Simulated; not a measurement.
YOF:
```yaml
crystal:
  lattice:
    - [1.90980, 1.10262, 6.36917]
    - [-1.90980, 1.10262, 6.36917]
    - [0.00000, -2.20525, 6.36917]
  atoms:
    - { symbol: Y, position: [0.24084, 0.24084, 0.24084] }
    - { symbol: Y, position: [0.75916, 0.75916, 0.75916] }
    - { symbol: F, position: [0.37008, 0.37008, 0.37008] }
    - { symbol: F, position: [0.62992, 0.62992, 0.62992] }
    - { symbol: O, position: [0.12181, 0.12181, 0.12181] }
    - { symbol: O, position: [0.87819, 0.87819, 0.87819] }
```

Relaxed with PBE. Special points in fractions of this cell's reciprocal vectors: Γ (0.000, 0.000, 0.000); T (0.500, 0.500, 0.500); H2 (0.813, 0.187, 0.500); H0 (0.500, -0.187, 0.187); L (0.500, 0.000, 0.000); S0 (0.343, -0.343, 0.000); S2 (0.657, 0.000, 0.343); F (0.500, 0.000, 0.500).

Q: List the band energies nearest the valence-band maximum at these points for PBE (plane waves, PAW).

A: In eV from the valence-band maximum; about four levels below and three above (degenerate sets whole), none deeper than 8.9 eV; points with the same levels are listed once.

| k | below | above |
|---|---|---|
| Γ | -1.48 -1.48 -0.93 -0.93 -0.14 | 5.51 6.17 6.17 |
| T | -1.37 -1.37 -1.09 -1.09 -0.49 | 6.18 6.18 6.20 |
| H2 | -1.30 -0.66 -0.60 -0.01 | 5.00 6.58 6.84 |
| L | -1.25 -0.71 -0.32 -0.32 | 5.68 6.29 6.64 |
| S0 | -1.31 -0.64 -0.61 0.00 | 4.99 6.67 6.73 |
| F | -1.39 -0.50 -0.41 -0.31 | 5.48 6.54 6.72 |

Space group R-3m. The workflow started from an entry of the Crystallography Open Database (COD). Its standing as an ambient phase is unchecked. The cell was relaxed with PBE under the symmetry of its start; its stability against distortions is not shown here. The run is not spin-polarised. Spin–orbit coupling is left out wherever it is not named.

Potentials: the later of the program's two PAW sets.
